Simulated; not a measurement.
**SiO2 (space group R32), energy against volume**

SiO$_{2}$ (space group R32)

```
SiO2
1.0
    3.99729     2.30784     2.62075
   -3.99729     2.30784     2.62075
    0.00000    -4.61568     2.62075
Si O
3 6
Cartesian
  1.71742   0.00000   3.93112
 -0.85871   1.48733   3.93112
 -0.85871  -1.48733   3.93112
 -1.52718   0.00000   3.93112
  0.76359  -1.32258   3.93112
  0.76359   1.32258   3.93112
 -1.33355  -2.30591   2.62075
  2.66375  -0.00193   2.62075
 -1.33020   2.30784   2.62075
```

The volume is varied about the relaxed value V₀ at fixed cell shape. The atoms relax within the cell's symmetry.

Calculation: PBEsol (plane waves to 420 eV, PAW, scalar-relativistic). k mesh 7×7×7 (Γ-centred), Fermi-Dirac smearing 0.05 eV. Energies are smeared free energies. Stress and pressure are positive under compression. With the shape held, the modulus is that of even scaling; a crystal free to change shape is softer. SiO2 was relaxed with its symmetry unable to fall. This structure of SiO2 comes from the Materials Project and wasn't matched to a measured cell, so whether it has been observed is unchecked; the measured ambient cells at hand have space group No. 92 or 136 or 152 or 180. ΔE is measured from the relaxed starting cell.

```
V (Å³/atom)  ΔE (meV/atom)  P (GPa)
-----------  -------------  -------
15.151                14.2     4.76
15.312                 9.9     3.95
15.473                 6.3     3.14
15.634                 3.5     2.34
15.795                 1.6     1.55
15.957                 0.4     0.78
16.118                 0.0     0.01
16.279                 0.4    -0.75
16.440                 1.5    -1.49
16.601                 3.3    -2.22
16.763                 5.9    -2.93
16.924                 9.2    -3.63
17.085                13.2    -4.31
```

Read from the data:

- Pressure at the smallest volume: 4.76 GPa
- Energy cost of the largest compression: 14.2 meV/atom
- Energy cost of the largest expansion: 13.2 meV/atom
- Bulk modulus at fixed cell shape B₀ (third-order Birch-Murnaghan fit): 76.0 GPa
- Pressure derivative B₀′ (fit): 0.6
- Equilibrium volume of the fit: 16.12 Å³/atom
- Pressure for 5 % compression (fit): 3.9 GPa

The 13 points together took about 13 core-minutes (a rough figure).

(A scan under strain: stresses follow from slopes of the energy per volume, elastic moduli from its curvatures.)
